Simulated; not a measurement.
Mg2BeN2 in space group I4/mmm (No. 139; Mg on 4e, Be on 2a, N on 4e), the unnamed program at the PBEsol level (PAW). The conduction-band minimum lies at Γ, with 1 equivalent valley. Second derivatives d²E/dk² of the lowest band at one valley (eV·Å²), along Cartesian directions:

```csv
direction,d²E/dk²
[100],44.81
[010],44.81
[001],27.30
[110],44.84
[101],36.07
[011],36.07
```

Q: Find the principal effective masses, the density-of-states mass and the conductivity mass.

A: Off-diagonal terms follow from H_xy = H[110] − (H_xx + H_yy)/2, and m*/mₑ = 7.620 eV·Å² over each eigenvalue: 0.17, 0.17, 0.28. One valley's DOS mass (m₁m₂m₃)^(1/3) = 0.20, conductivity mass 3/(Σ 1/mᵢ) = 0.20 mₑ.

Q: What effective density of states Nc follows at 300 K for parabolic valleys?

A: Nc = 2.509e19 × 1 × (0.20)^(3/2) ≈ 2.2e18 cm⁻³.

Q: With the computed static dielectric constant 12.4 (mean of the diagonal), estimate a hydrogenic donor's binding energy and radius.

A: E = 13.606 eV × 0.20/12.4² ≈ 18 meV; a = 0.529 Å × ε/m* ≈ 33 Å. Semilocal masses tend to be too small when the gap is underestimated.

The start of the workflow was typed in or built on a structure type; neither database checked (COD, Materials Project) lists it. Whether it is the stable phase at ambient conditions was not checked. The PBEsol relaxation kept the symmetry of its start; whether a distortion lowers the energy is not shown.

Potentials: the earlier of the program's two PAW sets. The files were generated under PBE; for other functionals the program regenerates the frozen cores, and for LDA and PBEsol the local potential too.
